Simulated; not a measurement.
The relaxed structure here is a generated cell of BAs: the first start was made by placing the elements on the sites of a structure type, and the end was not matched to a known phase here, so it may be hypothetical. Known forms of BAs include space group No. 216.

A relaxed structure of BAs. Space group I4/mcm (No. 140). All values below come from PBE (plane waves to 420 eV, PAW, scalar-relativistic).

```xyz
8
Lattice="-3.0130 3.0130 2.9401 3.0130 -3.0130 2.9401 3.0130 3.0130 -2.9401" Properties=species:S:1:pos:R:3 pbc="T T T"
As     0.0000     0.0000     4.4101
As     0.0000     0.0000     1.4700
As     3.0130     0.0000     1.4700
As     0.0000     3.0130     1.4700
B      4.0737     1.0607     0.0000
B      1.0607     1.9523     0.0000
B      1.9523     1.0607     2.9401
B     -1.0607     1.9523     2.9401
```

```json
{
 "volume_per_atom": "13.34 Å³",
 "band_gap": "zero (metallic)",
 "Density of states at the Fermi level": "about 0.36 states/eV/atom (0.05 eV Fermi–Dirac broadening, 11×11×11 k-mesh)",
 "shortest_distances": "As–B 2.10 Å; As–As 2.94 Å; B–B 3.00 Å",
 "k-mesh": "11×11×11"
}
```

Band energies at high-symmetry points (eV from the Fermi level; labels of this space group; no spin-orbit coupling), from −5 eV up to 3.0 eV:

```json
[
 {"point": "Γ", "energies": "-4.48 -4.48 -3.95 -1.53 -0.32 -0.28 -0.28 1.49"},
 {"point": "X", "energies": "-4.36 -2.91 -2.82 -2.14 -1.52 -0.82 0.09 0.14 0.15 0.26 1.02 2.52"},
 {"point": "M", "energies": "-4.66 -3.86 -3.86 -1.90 -1.90 -1.81 -1.46 0.77 0.77 1.53 1.53 2.48 2.71 2.86"},
 {"point": "Z", "energies": "-4.64 -3.87 -3.87 -1.88 -1.88 -1.85 -1.43 0.77 0.77 1.53 1.53 2.48 2.67 2.85 3.00"},
 {"point": "Z0", "energies": "-4.64 -3.87 -3.87 -1.88 -1.88 -1.85 -1.43 0.77 0.77 1.53 1.53 2.48 2.67 2.85 3.00"},
 {"point": "P", "energies": "-4.05 -4.05 -3.85 -3.85 -3.34 -3.34 -3.07 -3.07 1.53 1.53 2.49 2.49"},
 {"point": "N", "energies": "-2.65 -2.65 -2.35 -2.35 -0.63 -0.63 0.53 0.53 1.31 1.31 2.58 2.58"}
]
```

No spin polarisation in the result.

The run could not lose the symmetry of its start: the end is stationary, and may be a saddle point rather than a minimum.
